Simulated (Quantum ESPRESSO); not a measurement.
## Quadrupole interaction in Cs4I3Br (changed cell)

```xyz
8
Lattice="7.6777 0.0000 0.0000 0.0000 7.6777 0.0000 0.0000 0.0000 7.6777" Properties=species:S:1:pos:R:3 pbc="T T T"
Cs     0.0000     0.0000     0.0000
Br     3.8388     0.0000     0.0000
Cs     0.0000     3.8388     3.8388
I      3.8388     3.8388     3.8388
Cs     3.8388     0.0000     3.8388
I      0.0000     0.0000     3.8388
Cs     3.8388     3.8388     0.0000
I      0.0000     3.8388     0.0000
```
The cell was made here from a computed Materials Project entry: one of 4 I replaced by Br, cell and atoms relaxed (PBE without dispersion, pw.x of a modified build of Quantum ESPRESSO, symmetry kept). The parent is CsI in Fm-3m; whether this form has been observed was not checked. The swapped cell is a model, not a known phase. Stability against distortions was not tested.

Computed: field gradients by the PAW reconstruction of the field gradient on a scalar-relativistic PBE ground state (Quantum ESPRESSO, JTH datasets), 20 Ha, k-mesh 3×3×3 through Γ.

```csv
site,site symmetry,Vzz (a.u.),η_Q,∣C_Q∣ (MHz)
"Cs1 (atoms 1, 5, 7)",4/mmm,0.093,0.00,0.075 (¹³³Cs)
Br (atom 2),m-3m,0,–,0 (⁷⁹Br)
Cs2 (atom 3),m-3m,0,–,0 (¹³³Cs)
"I (atoms 4, 6, 8)",4/mmm,under 0.02,–,under 3.3 (¹²⁷I)
```

Quadrupole moments taken as inputs (sizes, barn, from the tables of PySCF and pymatgen): ¹³³Cs 0.00343, ⁷⁹Br 0.313, ¹²⁷I 0.696.

Principal values are ordered |Vxx| ≤ |Vyy| ≤ |Vzz|, η = (Vxx − Vyy)/Vzz, and C_Q = eQVzz/h is given by its size. Cores are frozen. Cs had no test against all-electron runs. Spin–orbit coupling is left out, a limit on Cs.
